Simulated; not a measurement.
Na: stiffness from a series of strains

```xyz
1
Lattice="-2.1175 2.1175 2.1175 2.1175 -2.1175 2.1175 2.1175 2.1175 -2.1175" Properties=species:S:1:pos:R:3 pbc="T T T"
Na    0.0000    0.0000    0.0000
```

The structure is an experimental refinement, used without relaxation.

Theory: DFT, PBEsol, all-electron LAPW, scalar-relativistic.

Sampling and basis: a Γ-centred 11×11×11 k mesh, Fermi–Dirac smearing of 0.03 eV, basis error target 0.5 meV/atom, no spin polarisation.

The strain is applied along the Cartesian axes of the cell as listed (γ is the engineering shear, twice εxy = εyz = εzx). Fractional coordinates are held (clamped ions).

σ is the change of stress from the unstrained cell, whose pressure is -0.34 GPa (positive in compression); in σ tension is positive, so slopes are stress–strain coefficients at that pressure. In a metal the k mesh adds noise.

Only quantities that a quadratic follows smoothly over the whole series are listed; rougher ones are left out.

```tsv
γ	σxy (GPa)
-0.0200	-0.16
0.0000	0.00
0.0100	0.07
0.0200	0.13
```

(1) Fit the series and read off the stiffness at zero strain.

(2) One run, at γ = -0.0100, is withheld. Predict its row.

Answers

(1) Least-squares fits y = p0 + p1 x + p2 x² to the rows give σxy (GPa): p1 = 7.26, p2 = -39. So C44 (clamped ions) = 7 GPa.

(2) The fits give -0.08; the run gave -0.07.

Cost: 5 timed runs behind this took 3.7 to 4.6 s of wall time each (median 4 s), on one thread of Intel Xeon Platinum 8375C (Ice Lake) or Intel Xeon Platinum 8488C (Sapphire Rapids). Launch command: `dft run input.yaml --threads 1 --pin off --max-ram 3072MiB --backend cpu --events-out ev --progress --plain --runs-dir out`. The hosts were shared, and the program was a development build.
